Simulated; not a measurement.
## PaCl4: reading a single point

```
Cl Pa
1.0
    -4.24142    4.24142    3.82468
     4.24142   -4.24142    3.82468
     4.24142    4.24142   -3.82468
Cl Pa
8 2
Direct
  0.36100 0.80400 0.55700
  0.80400 0.74700 0.44300
  0.74700 0.80400 0.94300
  0.80400 0.36100 0.05700
  0.63900 0.19600 0.44300
  0.19600 0.63900 0.94300
  0.25300 0.19600 0.05700
  0.19600 0.25300 0.55700
  0.12500 0.87500 0.25000
  0.87500 0.12500 0.75000
```

Level: r2SCAN, no spin polarisation; 500 eV; 6×6×6 Γ-centred mesh; fermi-dirac occupations (width 0.1 eV); the program, fixed geometry.

(1) What do density and ELF say about some of the short contacts?

(2) What happens at the Fermi level?

(3) What is the formation energy?

(4) What does the stress say?

Origin: a known structure type with other elements, at an estimated volume, so it need not be a known compound. Caveats: many states at the Fermi level without spin polarisation, so a magnetic state may lie lower; the Fermi level lies in a narrow band between gaps, which spin or distortion may split.

Results:

(1) Cl–Pa at 2.66 Å: least valence density 0.46 e/Å³ and ELF 0.31 there. These are pseudo-fields; inside the PAW spheres they differ from the all-electron ones.

(2) It is a metal, with about 13 states/eV a cell as the mean within 0.25 eV of the Fermi level, mostly Pa f (97 %).

(3) -2.13 eV an atom against the elements' usual phases (free molecules for gases, crystals otherwise, with no correction for O₂ or N₂), so it is bound against them; other compounds may still compete. Relaxing would lower it.

(4) The pressure is -0.4 GPa (compression positive), so with the atoms held at these fractions the cell is close to zero pressure.

The run behind this (10 atoms in its input) needed 4.4 min of wall time on one thread (processor not recorded). The program was a development build.
